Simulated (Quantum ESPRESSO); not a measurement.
## MgH4(ClO)2 (changed cell): field gradients at the nuclei

```yaml
crystal:
  lattice:
    - [4.02557, -4.24077, 0.00000]
    - [4.02557, 4.24077, 0.00000]
    - [-0.96167, 0.00000, 3.57600]
  atoms:
    - { symbol: Mg, position: [0.00000, 0.00000, 0.00000] }
    - { symbol: H, position: [0.59904, 0.22006, 0.85112] }
    - { symbol: H, position: [0.40096, 0.77994, 0.14888] }
    - { symbol: H, position: [0.77994, 0.40096, 0.14888] }
    - { symbol: H, position: [0.22006, 0.59904, 0.85112] }
    - { symbol: Cl, position: [0.77324, 0.77324, 0.38251] }
    - { symbol: Cl, position: [0.22676, 0.22676, 0.61749] }
    - { symbol: O, position: [0.76362, 0.23638, 0.00000] }
    - { symbol: O, position: [0.23638, 0.76362, 0.00000] }
```
The cell was made here from a computed Materials Project entry: O8 and its equivalents moved by 0.04 Å along (0.00, -1.00, 0.00), space group kept. The parent is MgH4(ClO)2 in C2/m; whether this form has been observed was not checked. Stability against distortions was not tested.

Principal values are ordered |Vxx| ≤ |Vyy| ≤ |Vzz|, η = (Vxx − Vyy)/Vzz, and C_Q = eQVzz/h is given by its size. Cores are frozen. Against all-electron runs on small test molecules, this scheme's |Vzz| missed by −3 to +1 % on H, −3 to −9 % on Cl, −2 to +6 % on O. Mg had no test against all-electron runs. Where η passes 0.9 the sign of Vzz means little. The structure is static (0 K, no zero-point motion).

Quadrupole moments taken as inputs (sizes, barn, from the tables of PySCF and pymatgen): ²⁵Mg 0.199, ²H 0.00286, ³⁵Cl 0.0817, ¹⁷O 0.0256.

Task: What do the calculations give at each independent site (field gradients by a PBE PAW density (pw.x of a modified build of Quantum ESPRESSO, JTH datasets) with the all-electron reconstruction of Petrilli and co-workers, 30 Ha, k-mesh 4×4×6 through Γ)?

Result: 
```tsv
site	site symmetry	Vzz (10²¹ V/m²)	η_Q	∣C_Q∣ (MHz)
Mg (atom 1)	2/m	-2.86	0.15	13.8 (²⁵Mg)
H (atoms 2, 3, 4, 5)	1	2.90	0.17	0.20 (²H)
Cl (atoms 6, 7)	m	-3.18	0.96	6.27 (³⁵Cl)
O (atoms 8, 9)	2	-15.88	0.54	9.83 (¹⁷O)
```
